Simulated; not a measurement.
SnMo₂C in space group P6_3/mmc (No. 194; Sn on 2d, Mo on 4f, C on 2a) at seven volumes, plane-wave PAW r²SCAN, shape and atoms relaxed at each. One row is withheld.

| V (Å³/atom) | P (GPa) |
|---|---|
| 13.396 | 23.26 |
| 13.838 | ? |
| 14.279 | 6.49 |
| 14.721 | 0.00 |
| 15.163 | -5.38 |
| 15.604 | -9.84 |
| 16.046 | -13.43 |

Problem. Fit the shown pressures and predict the withheld one.

Solution. Third-order Birch–Murnaghan: P = (3/2)B₀(x^(7/2) − x^(5/2))[1 + (3/4)(B′ − 4)(x − 1)] with x = (V₀/V)^(2/3). Least squares on the six rows gives V₀ = 14.722 Å³/atom, B₀ = 194.5 GPa, B′ = 5.03. At V = 13.838, x = 1.0421 and P = 14.08 GPa. The run itself gave 14.17 GPa.

The start of the workflow was typed in or built on a structure type; neither database checked (COD, Materials Project) lists it. Its standing as an ambient phase is unchecked. Symmetry was held in the r²SCAN relaxation; whether a distortion lowers the energy is not shown. The run is not spin-polarised. Spin–orbit coupling is left out wherever it is not named.

Potentials: the later of the program's two PAW sets.
